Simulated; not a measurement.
A starting guess for ReB2:

```
CELL_PARAMETERS angstrom
      3.02344     0.00000     0.00000
     -1.51172     2.61837     0.00000
      0.00000     0.00000     3.27366
ATOMIC_POSITIONS crystal
  Re 0.00000 0.00000 0.00000
  B  0.33333 0.66667 0.50000
  B  0.66667 0.33333 0.50000
```

**Question.** What pressure does PBEsol (plane waves, PAW) find here?

**Answer.** -4.1 GPa.

**Question.** Cell and atoms are relaxed under the start's symmetry. What changes?

**Answer.** The volume shrinks by 0.8 % and the energy changes by -35 meV/atom; space group P6/mmm. Structure at the end of this first relaxation, on a coarse k-mesh:
```
CELL_PARAMETERS angstrom
      2.93282     0.00000     0.00000
     -1.46641     2.53990     0.00000
      0.00000     0.00000     3.45120
ATOMIC_POSITIONS crystal
  Re 0.00000 0.00000 0.00000
  B  0.33333 0.66667 0.50000
  B  0.66667 0.33333 0.50000
```

A made-up cell: these elements were put on the sites of a structure type; neither database checked (COD, Materials Project) lists it. COD files the formula under space group No. 194, so this cell is another polymorph or a model. Whether it is the stable phase at ambient conditions was not checked. Symmetry was held in the PBEsol relaxation. At this level the phase is dynamically unstable (imaginary phonons). The run is not spin-polarised. Spin–orbit coupling is left out wherever it is not named.

Potentials: the earlier of the program's two PAW sets. The files were generated under PBE; for other functionals the program regenerates the frozen cores, and for LDA and PBEsol the local potential too.
